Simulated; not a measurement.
SrF2 (fluorite, Fm-3m) under volume change, HSE06 in a plane-wave PAW code, scaled uniformly.

| V (Å³/atom) | E − E(relaxed) (meV/atom) | P (GPa) | gap on the k-mesh (eV) |
|---|---|---|---|
| 14.877 | 34.4 | 8.17 | 9.54 |
| 15.368 | 14.3 | 4.98 | 9.33 |
| 15.858 | 3.4 | 2.29 | 9.14 |
| 16.349 | 0.0 | 0.01 | 8.96 |
| 16.839 | 3.0 | -1.91 | 8.79 |
| 17.330 | 11.4 | -3.53 | 8.63 |
| 17.820 | 24.4 | -4.91 | 8.47 |

**Question.** What does a third-order Birch–Murnaghan fit give for V₀, B₀ and B′?

**Answer.** V₀ = 16.35 Å³/atom, B₀ = 69.5 GPa, B′ = 4.6.

**Question.** How does the gap respond to pressure near equilibrium?

**Answer.** dE_g/d ln V ≈ -5.9 eV, so dE_g/dP = −(dE_g/d ln V)/B₀ ≈ 85 meV/GPa (for the gap sampled on this mesh).

Symmetry was held in the HSE06 relaxation. Spin–orbit coupling is left out wherever it is not named.

Potentials: the later of the program's two PAW sets.
